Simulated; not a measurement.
TiPbO3 (cubic perovskite, Pm-3m), the unnamed program at the PBEsol level (PAW), all energies at zero smearing, with the estimated change up to a 700 eV cutoff added, with one set of potentials and settings (totals compare only within such a set). Cell of 5 atoms (1 Ti, 1 Pb, 3 O): -15917.757 eV.

```json
[
 {"element": "Ti", "reference phase": "P6/mmm, 3 atoms in the cell", "E (eV/atom)": "-2473.9163"},
 {"element": "Pb", "reference phase": "Fm-3m, 1 atoms in the cell", "E (eV/atom)": "-11757.1693"},
 {"element": "O", "reference phase": "C2/m, 4 atoms in the cell, spin-polarised", "E (eV/atom)": "-558.3609"}
]
```

Formation energy per atom, worked out: (-15917.757 − 1×(-2473.9163) − 1×(-11757.1693) − 3×(-558.3609))/5 = -2.318 eV/atom (-224 kJ per mol of atoms), at 0 K, without zero-point energy or fitted corrections.

This is a known high-temperature phase of the composition, computed here at zero pressure and temperature. Symmetry was held in the PBEsol relaxation. At this level the phase is dynamically unstable (imaginary phonons). No spin polarisation was allowed. The references are the lowest solids computed at this level, not always the standard phases (solids in place of the gases). Scalar-relativistic: spin–orbit coupling is off unless named, which matters more the heavier the elements.

Potentials: the earlier of the program's two PAW sets. The files were generated under PBE; for other functionals the program regenerates the frozen cores, and for LDA and PBEsol the local potential too.
